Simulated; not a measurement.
SiO2:
```cif
data_O6Si3
_chemical_formula_sum 'Si3 O6'
_space_group_name_H-M_alt 'P3221'
_space_group_IT_number 154
_space_group_name_Hall 'P 32 2"'
_cell_length_a 5.02137
_cell_length_b 5.02137
_cell_length_c 5.50990
_cell_angle_alpha 90.000
_cell_angle_beta 90.000
_cell_angle_gamma 120.000
loop_
_atom_site_label
_atom_site_type_symbol
_atom_site_symmetry_multiplicity
_atom_site_Wyckoff_symbol
_atom_site_fract_x
_atom_site_fract_y
_atom_site_fract_z
_atom_site_occupancy
Si1 Si 3 a 0.52342 0.52342 0.00000 1
O1 O 6 c 0.25567 0.41447 0.20537 1
```

Relaxed at zero pressure with DFT-PBE with PAW potentials.

Q: The volume is raised by 3 % and shape and atoms relax at that volume. What pressure results, and how do the axes share the change?

A: -0.9 GPa; a 1.1 %, b 1.1 %, c 0.8 %; the energy rises by 1 meV/atom.

Q: The gap sampled on the k-mesh is 5.69 eV before. And after?

A: 5.60 eV.

Q: Give the new structure.

A: 
Space group P3₂21 (No. 154); a = b = 5.0751 Å, c = 5.5557 Å, α = β = 90.00°, γ = 120.00°

| atom | site | symmetry | x | y | z |
|---|---|---|---|---|---|
| Si | 3a | .2. | 0.5165 | 0.5165 | 0.0000 |
| O | 6c | 1 | 0.2426 | 0.4164 | 0.1945 |

The phase is kept; no other phase was compared at this pressure.

Space group P3_221. The cell was relaxed with PBE under the symmetry of its start.

Potentials: the earlier of the program's two PAW sets.
